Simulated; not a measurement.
### Question
InPd (CsCl type, Pm-3m) is relaxed with r²SCAN (plane waves, PAW). What lattice parameters of the conventional cell result?

### Answer
a = 3.267 Å.

Symmetry was held in the r²SCAN relaxation; of distortions, only those at the zone centre were tested. The run is not spin-polarised.

Potentials: the later of the program's two PAW sets.
